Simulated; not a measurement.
**Straining YIn**

These are results of DFT r2SCAN, scalar-relativistic, plane waves, PAW, not measurements. (500 eV cutoff, 14×14×14 k-mesh, Gaussian smearing of 0.10 eV, no spin polarisation)

The relaxed crystal:

```xyz
2
Lattice="3.7552 0.0000 0.0000 0.0000 3.7552 0.0000 0.0000 0.0000 3.7552" Properties=species:S:1:pos:R:3 pbc="T T T"
Y     1.8776    1.8776    1.8776
In    0.0000    0.0000    0.0000
```

Deformation: biaxial strain in the a-b plane, with the length and tilt of c and the atoms relaxed, all within the symmetry that the strain leaves. Energies are extrapolated to zero smearing. Stress is positive in compression, on the Cartesian axes of the cell above. 

| strain (%) | ΔE (meV/atom) | a (Å) | b (Å) | c (Å) | σxx (GPa) | σyy (GPa) | σzz (GPa) |
| --- | --- | --- | --- | --- | --- | --- | --- |
| -3.0 | 1.7 | 3.643 | 3.643 | 3.998 | -0.31 | -0.31 | 0.01 |
| -2.0 | 1.3 | 3.680 | 3.680 | 3.887 | 0.46 | 0.46 | 0.01 |
| -1.0 | 0.2 | 3.718 | 3.718 | 3.820 | 0.19 | 0.19 | 0.00 |
| +0.0 | 0.0 | 3.755 | 3.755 | 3.755 | -0.06 | -0.06 | -0.06 |
| +1.0 | 0.5 | 3.793 | 3.793 | 3.693 | -0.36 | -0.36 | 0.01 |
| +2.0 | 2.5 | 3.830 | 3.830 | 3.645 | -0.94 | -0.94 | 0.00 |
| +3.0 | 6.6 | 3.868 | 3.868 | 3.602 | -1.58 | -1.58 | 0.00 |

Wall time of the runs with 2 atoms in the input, where recorded: r2SCAN single point, 15 s; r2SCAN cell relaxation (6 runs), 2.2 to 2.9 min each. They ran on one thread of Arm Neoverse V1. Each time covers all that its run computed. The hosts were shared, and the program was a development build.
